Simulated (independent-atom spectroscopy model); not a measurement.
Calculated thin-foil intensities (RBEB ionisation, xraylib yields and rates) for an ideal detector. Only a fixed set of main lines is modelled (Kα, Kβ; from Sc Lℓ, Lη, Lα, Lβ1-4,6,15, Lγ1-3; from Gd Mα and Mβ, which are rough), and Siegbahn partners within 80 eV are merged at their weighted mean. Lines under 0.5 % are left out. Conditions: 120 keV beam, spectrum up to 20 keV.

Question: Which composition gives this spectrum?

```tsv
energy (keV)	relative intensity
0.525	100.0
1.686	1.3
1.837	51.8
1.901	16.0
1.922	32.6
1.996	13.9
2.068	2.1
3.954	2.2
4.331	0.69
4.465	55.8
4.827	24.8
4.897	9.7
5.157	8.8
5.531	4.0
5.804	2.2
7.604	0.89
8.646	18.8
9.845	1.2
10.010	7.9
10.159	1.4
10.274	3.4
11.685	1.5
12.050	0.66
14.933	15.6
16.734	2.5
```

In this model the signal per atom, relative to the largest, is 0.322 for the peak at 0.525, 0.630 for the peak at 1.922, 1.00 for the peak at 1.837, 0.539 for the peak at 4.465.

A. Ba₂YReO₆
B. Ba₂YRe₂O₄
C. Ba₂Y₂ReO₁₂
D. Ba₂YRe₂O₆

Answer: A. Assignments: 0.525 O Kα1,2, 1.686 Y Lℓ, 1.837 Re Mα1,2, 1.901 Re Mβ, 1.922 Y Lα1,2, 1.996 Y Lβ1, 2.068 Y Lβ3,4, 3.954 Ba Lℓ, 4.331 Ba Lη, 4.465 Ba Lα1,2, 4.827 Ba Lβ1, 4.897 Ba Lβ3,4, 5.157 Ba Lβ2,15, 5.531 Ba Lγ1, 5.804 Ba Lγ2,3, 7.604 Re Lℓ, 8.646 Re Lα1,2, 9.845 Re Lβ4, 10.010 Re Lβ1, 10.159 Re Lβ3, 10.274 Re Lβ2,15, 11.685 Re Lγ1, 12.050 Re Lγ2,3, 14.933 Y Kα1,2, 16.734 Y Kβ1,3. Intensity over signal per atom gives O 100.0/0.322 ≈ 310, Y 32.6/0.630 ≈ 52, Re 51.8/1.00 ≈ 52, Ba 55.8/0.539 ≈ 100, in the ratio 6 : 1 : 1 : 2.
